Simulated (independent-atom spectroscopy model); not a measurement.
# X-ray reflectivity of Fe / GaN / SiC

Model calculation of the specular X-ray reflectivity by Parratt recursion with Névot-Croce roughness and Henke factors; no beam divergence or background; θ is the grazing angle of incidence, not 2θ. Photon energy 10000 eV; layers from the top.

```csv
layer,density (g/cm³),thickness (nm),roughness of its top (nm)
Fe,7.15,30.1,0.53
GaN,6.06,2.87,0.44
SiC,3.21,substrate,0.86
```

```tsv
θ (°)	log₁₀ R
0.07	-0.02
0.09	-0.02
0.11	-0.03
0.13	-0.04
0.15	-0.04
0.17	-0.05
0.19	-0.06
0.21	-0.07
0.23	-0.09
0.25	-0.11
0.27	-0.15
0.29	-0.24
0.31	-0.50
0.33	-0.80
0.35	-0.90
0.37	-1.30
0.39	-1.39
0.41	-1.35
0.43	-1.56
0.45	-1.84
0.47	-1.87
0.49	-1.85
0.51	-1.95
0.53	-2.14
0.55	-2.26
0.57	-2.30
0.59	-2.33
0.61	-2.40
0.63	-2.48
0.65	-2.59
0.67	-2.71
0.69	-2.77
0.71	-2.75
0.73	-2.75
0.75	-2.84
0.77	-3.05
0.79	-3.19
0.81	-3.09
0.83	-3.00
0.85	-3.06
0.87	-3.29
0.89	-3.56
0.91	-3.47
0.93	-3.28
0.95	-3.26
0.97	-3.45
0.99	-3.80
1.01	-3.89
1.03	-3.62
1.05	-3.50
1.07	-3.60
1.09	-3.91
1.11	-4.24
1.13	-4.03
1.15	-3.80
1.17	-3.78
1.19	-3.98
1.21	-4.37
1.23	-4.48
1.25	-4.17
```

The reflectivity stays below one half from 0.31° on. Away from its ends the grid shows 8 minima deeper than 0.02 in log₁₀ R, and log₁₀ R is -4.2 at 1.25°.
